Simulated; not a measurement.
Monolayer Ta$_{2}$F$_{2}$N (M2XT2 MXene (hcp sites)-type, P-3m1 in the vacuum cell, 5 atoms) under equal strain ε along x and y, atoms relaxed, r²SCAN+D4 in a plane-wave PAW code. Strained cells keep size and symmetry, so buckling is not allowed; words on stability below refer to the unstrained layer.

| ε (%) | tension xx (N/m) |
|---|---|
| -4 | ? |
| -2 | -7.92 |
| 0 | -0.01 |
| 2 | 6.33 |
| 4 | 11.42 |

**Question.** Fit the shown tensions and predict the withheld one.

**Answer.** A parabola gives σ = -0.06 + 357.0ε + (-1762)ε² N/m, whose slope estimates C11 + C12. At ε = -0.04 that is -17.16 N/m. The run itself gave -17.69 N/m.

The layer was typed in or built on a layer type; whether it exists free-standing was not checked. Symmetry was held in the r²SCAN+D4 relaxation; its stability against distortions is not shown here. The workflow began spin-polarised and lost its moments. Scalar-relativistic: spin–orbit coupling is off unless named, which matters more the heavier the elements.

Potentials: the later of the program's two PAW sets.
